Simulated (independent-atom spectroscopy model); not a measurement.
# Angle-resolved photoemission from 0.87 nm Cu on Si

Model calculation of the angle-resolved photoelectron peak ratio of a uniform film on a substrate, with effective attenuation lengths from TPP-2M inelastic mean free paths (nominal band gaps) corrected for elastic scattering by the single-scattering albedo, Dirac-Hartree-Slater cross sections, magic-angle geometry in the dipole approximation. Angles are from the surface normal. Film Cu (8 g/cm³) on Si (2.33 g/cm³), photon energy 1486.7 eV, peaks Cu 2p3/2 (film) and Si 2s (substrate).

Attenuation lengths: 0.793 nm for the film peak in the film, 1.65 nm for the substrate peak in the film and 2.75 nm in the substrate.

The ratio is R = R∞·[1 − exp(−d/(L_f cos θ))]/exp(−d/(L_s cos θ)), with L_f and L_s the first two lengths and R∞ = 7.622 the ratio of the bulk signals, which holds the third.

| emission angle (°) | film/substrate ratio |
| --- | --- |
| 0 | 8.59 |
| 10 | 8.73 |
| 20 | 9.19 |
| 30 | 10.0 |
| 40 | 11.5 |
| 45 | 12.6 |
| 50 | 14.1 |
| 55 | 16.2 |
